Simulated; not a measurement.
## Na structure problem

A model phase of Na is cubic.

Simulated powder pattern, Co Kα, λ = 1.79026 Å (kinematic, ideal powder, no thermal factors, no anomalous dispersion; the 18 strongest lines at most, above 1 %, up to 2θ = 90°):

```json
[
 {"2θ (°)": "23.39", "I/Imax (%)": "100"},
 {"2θ (°)": "38.66", "I/Imax (%)": "82"},
 {"2θ (°)": "45.67", "I/Imax (%)": "51"},
 {"2θ (°)": "55.82", "I/Imax (%)": "14"},
 {"2θ (°)": "61.34", "I/Imax (%)": "20"},
 {"2θ (°)": "69.96", "I/Imax (%)": "26"},
 {"2θ (°)": "74.90", "I/Imax (%)": "14"},
 {"2θ (°)": "82.90", "I/Imax (%)": "7.7"},
 {"2θ (°)": "87.62", "I/Imax (%)": "13"}
]
```

**Question.** Index the lines and give the lattice centring and cell parameters.

**Answer.** With 1/d² = (h² + k² + l²)/a², the values of sin²θ stand in the ratios 3 : 8 : 11 : 16 : 19 : 24 : 27 : 32 : 35. Centring F, a = 7.649 Å, b = 7.649 Å, c = 7.649 Å, α = 90.00°, β = 90.00°, γ = 90.00°. Lines: 23.39° (111), 38.66° (220), 45.67° (311), 55.82° (400), 61.34° (331), 69.96° (422), 74.90° (511)+(333), 82.90° (440), 87.62° (531). The structure behind the pattern has space group Fd-3m, origin choice 1 (No. 227); the lines alone need not fix it.

Relaxed structure: r2SCAN, not spin-polarised, no dispersion term. These elements were put into this structure type; it need not be a real phase. Worked out with spglib and pymatgen to 0.01 Å.
